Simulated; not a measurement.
A bilayer cut from bulk TiSe2 (CdI2 type), in the bulk's stacking and in-plane cell, with 15 Å of vacuum. The upper layer (atoms 4 to 6) slides over the lower.

```yaml
crystal:
  lattice:
    - [3.48104, 0.00000, 0.00000]
    - [1.74052, 3.01467, 0.00000]
    - [0.00000, 0.00000, 23.97983]
  atoms:
    - { symbol: Se, position: [0.33333, 0.33333, 0.31093] }
    - { symbol: Ti, position: [0.00000, 0.00000, 0.37639] }
    - { symbol: Se, position: [0.66667, 0.66667, 0.44114] }
    - { symbol: Se, position: [0.33333, 0.33333, 0.55886] }
    - { symbol: Ti, position: [0.00000, 0.00000, 0.62361] }
    - { symbol: Se, position: [0.66667, 0.66667, 0.68907] }
```

In-plane vectors a = (3.481, 0.000) Å, b = (1.741, 3.015) Å, area 10.49 Å². The shift is s times the vector a (length 3.481 Å), so s = 1 restores the start. Atoms relax along the normal only. γ = [E(shift) − E(0)] / area.

Method: PBE-D3(BJ) (plane waves to 420 eV, PAW, scalar-relativistic). k mesh 15×15×1 (Γ-centred), Fermi-Dirac smearing 0.05 eV. Energies are extrapolated to zero smearing. TiSe2 is run without spin polarisation. TiSe2 was relaxed with its symmetry unable to fall. γ is measured from zero shift. The last digit holds for this mesh only.

```
s      γ (mJ/m²)
-----  ---------
0.000          0
0.083         14
0.167         48
0.250         85
0.333   withheld
0.417        130
0.500        136
0.583        130
0.667   withheld
0.750         85
0.833         48
0.917         14
```

Question: Fit a Fourier form (three harmonics of 1 − cos and sin) to the given rows and predict γ at s = 0.667.

Answer: Least squares on the 10 given rows: γ = (67.0)·[1 − cos(2πs)] + (8.5)·[1 − cos(4πs)] + (0.9)·[1 − cos(6πs)], in mJ/m²; root-mean-square residual 0.1 mJ/m². At 0.667 the fit gives 113 mJ/m²; the calculation gives 113 mJ/m², the same to the digits shown. 

(The slope of γ gives the shear force per area between the displaced halves; near zero shift its curvature is an elastic stiffness.)
